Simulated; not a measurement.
BN in space group P6_3mc (No. 186; B on 2a, B on 2b, N on 2a, N on 2b) under volume change, r²SCAN (plane waves, PAW), shape and atoms relaxed at each volume.

| V (Å³/atom) | E − E(relaxed) (meV/atom) | P (GPa) | gap on the k-mesh (eV) |
|---|---|---|---|
| 5.357 | 67.4 | 43.85 | 6.29 |
| 5.533 | 28.5 | 27.13 | 6.22 |
| 5.710 | 6.8 | 12.62 | 6.15 |
| 5.886 | 0.0 | 0.00 | 6.08 |
| 6.063 | 6.2 | -10.97 | 6.00 |
| 6.239 | 23.7 | -20.52 | 5.93 |
| 6.416 | 51.0 | -28.82 | 5.86 |

Task: What does a third-order Birch–Murnaghan fit give for V₀, B₀ and B′?

Result: V₀ = 5.89 Å³/atom, B₀ = 392 GPa, B′ = 3.7.

Task: How does the gap respond to pressure near equilibrium?

Result: dE_g/d ln V ≈ -2.4 eV, so dE_g/dP = −(dE_g/d ln V)/B₀ ≈ 6.1 meV/GPa (for the gap sampled on this mesh).

The cell is a constructed one: a structure type filled with these elements. Its sites differ from those of the usual phase in this space group: another stacking or structure type. Symmetry was held in the r²SCAN relaxation; phonons on a q-mesh show no instability.

Potentials: the later of the program's two PAW sets.
